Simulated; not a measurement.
W2C (space group Pbcn)

```
W2C
1.0
    4.71013     0.00000     0.00000
    0.00000     6.04508     0.00000
    0.00000     0.00000     5.18352
W C
8 4
Direct
  0.24427   0.12330   0.08090
  0.75573   0.87670   0.91910
  0.25573   0.37670   0.58090
  0.74427   0.62330   0.41910
  0.74427   0.37670   0.91910
  0.25573   0.62330   0.08090
  0.75573   0.12330   0.41910
  0.24427   0.87670   0.58090
  0.50000   0.12167   0.75000
  0.50000   0.87833   0.25000
  0.00000   0.37833   0.25000
  0.00000   0.62167   0.75000
```

The slice is a (010) plane (indices of the conventional cell) through the point (0.500, 0.122, 0.750) (fractional), spanned by u = [100] and v = [001] in vectors of this cell: u (4.71 Å) and v (5.18 Å, at 90° to u). It covers one period; positions are fractions (u, v).

These are PBEsol (plane waves to 420 eV, PAW, scalar-relativistic) values and carry that method's errors. k mesh 8×6×7. Near the nuclei the fields are pseudised (PAW); where an atom keeps semicore shells as valence, they peak there. Spin-orbit coupling is left out, though W is heavy. This structure of W2C comes from the Materials Project and wasn't matched to a measured cell, so whether it has been observed is unchecked. W2C is run without spin polarisation. W2C was relaxed with its symmetry unable to fall.

Three fields on this plane, each scaled to ten steps between its own extremes (0 low, 9 high; the total valence density on a logarithmic scale, the potential cut 8 eV below its top; x marks points blanked near nuclei; v = 0 in the bottom row):

Map A
```
|xxxxxx345678899999876653xxxxx|
|xxxxxx234456789998776543xxxxx|
|xxxxx00001246788887654431xxxx|
|xxxx0000000035778765543321xxx|
|xxx000000000025677654433332xx|
|10000xxxxxx000256665443344432|
|1000xxxxxxxx00046666544445543|
|000xxxxxxxxxx0025666555555553|
|000xxxxxxxxxx0015677665566653|
|00xxxxxxxxxxx0004677766666653|
|00xxxxxxxxxxx0004677766667653|
|000xxxxxxxxxx0014666655666653|
|100xxxxxxxxxx0014554433445554|
|2000xxxxxxxx00023321000012444|
|30000xxxxxx000022000000000133|
|3200000xx000001100000xx000002|
|3331000000000220000xxxxxx0000|
|244421000012332000xxxxxxxx000|
|14555443344554100xxxxxxxxxx00|
|03566665566664100xxxxxxxxxx00|
|03567666677764000xxxxxxxxxxx0|
|03566666677764000xxxxxxxxxxx0|
|03566655667765100xxxxxxxxxx00|
|03555555556665200xxxxxxxxxx00|
|134554444566664000xxxxxxxx000|
|1234443344566652000xxxxxx0000|
|xxx233334456776520000000000xx|
|xxxx1233455678775300000000xxx|
|xxxxx13445678888764210000xxxx|
|xxxxxx345677899987654432xxxxx|
|xxxxxx356678999998876543xxxxx|
|xxxxxx356778999999877653xxxxx|
```

Map B
```
|xxxxxx963211112211122469xxxxx|
|xxxxxx742111122222222358xxxxx|
|xxxxx73100001233332223469xxxx|
|xxxx6310000002344443333579xxx|
|xxx521233210013455544334579xx|
|86322xxxxxx310246665443345788|
|4212xxxxxxxx31146776543333455|
|101xxxxxxxxxx1135776543322332|
|002xxxxxxxxxx2024676654322221|
|00xxxxxxxxxxx3014666654332221|
|00xxxxxxxxxxx3013566554433321|
|003xxxxxxxxxx2013455443333332|
|102xxxxxxxxxx1023433222223332|
|2113xxxxxxxx30123321000012233|
|32013xxxxxx310232100000000123|
|3310124xx310013310013xx421013|
|3321000000001232013xxxxxx3102|
|233221000012332103xxxxxxxx311|
|12333222223343201xxxxxxxxxx20|
|02333333445543102xxxxxxxxxx30|
|01233344556653103xxxxxxxxxxx0|
|01222334566664103xxxxxxxxxxx0|
|01222234566764202xxxxxxxxxx20|
|12332233456775311xxxxxxxxxx10|
|455433334567764113xxxxxxxx212|
|8887543344566642013xxxxxx2236|
|xxx975433445554310012332125xx|
|xxxx9753333444432000000136xxx|
|xxxxx96432223333210000137xxxx|
|xxxxxx853222222221111247xxxxx|
|xxxxxx964221112211112369xxxxx|
|xxxxxx964221111111122469xxxxx|
```

Map C
```
|xxxxxx643210000000012346xxxxx|
|xxxxxx643211000000112345xxxxx|
|xxxxx76543221111111223456xxxx|
|xxxx8766654322111122233456xxx|
|xxx888999875432222223334456xx|
|67789xxxxxx864322222333344556|
|5679xxxxxxxx85433223333333344|
|458xxxxxxxxxx7533322222222233|
|469xxxxxxxxxx8543322222222223|
|46xxxxxxxxxxx9643322222211223|
|46xxxxxxxxxxx9643222222211223|
|469xxxxxxxxxx8543222222222223|
|458xxxxxxxxxx7543322232222223|
|3469xxxxxxxx96433333344433333|
|34579xxxxxx965433445566654433|
|3445689xx976544445679xx986544|
|3334456665544334569xxxxxx9754|
|333333444333333469xxxxxxxx964|
|43222222322233457xxxxxxxxxx85|
|43222222222223458xxxxxxxxxx96|
|43221122222223469xxxxxxxxxxx6|
|43221122222233469xxxxxxxxxxx6|
|43222222222233458xxxxxxxxxx96|
|43322222222233357xxxxxxxxxx85|
|544333333332233458xxxxxxxx976|
|6655443333222223468xxxxxx9877|
|xxx654433322222234578999888xx|
|xxxx6543322211112234566678xxx|
|xxxxx65432211111112234567xxxx|
|xxxxxx543211000000112346xxxxx|
|xxxxxx643210000000012346xxxxx|
|xxxxxx643210000000012346xxxxx|
```

Problem. Assign the maps to these fields: electron localisation function (ELF); valence electron density; electrostatic potential energy of an electron, from the cell's mean.

Solution. A is the electrostatic potential energy of an electron, from the cell's mean; B is the electron localisation function (ELF); C is the valence electron density.
